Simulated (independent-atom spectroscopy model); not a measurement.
# MnSiIr: ion backscattering

Material: MnSiIr, density 10.655 g/cm³ (from a DFT-relaxed cell). Simulated ion backscattering from a thin film (Rutherford cross sections with L'Ecuyer screening, mean atomic weights, no energy loss or resonances); ideal resolution, and atoms about as light as the ion give no peak.

Conditions: 3 MeV ⁷Li ions, scattering angle 150°.

```
energy (keV)  assignment  relative intensity  kinematic factor  cross section (b/sr)
        1156          Si                 3.0            0.3853                 0.260
        1858          Mn                10.4            0.6192                 0.900
        2618          Ir               100.0            0.8726                  8.66
```

Problem. How do the shares of the listed intensity compare with the atomic fractions?

Solution. Ir: 88.2 % of the intensity, 33.3 % of the atoms; Mn: 9.2 % of the intensity, 33.3 % of the atoms; Si: 2.6 % of the intensity, 33.3 % of the atoms. The Rutherford cross section grows roughly as Z².
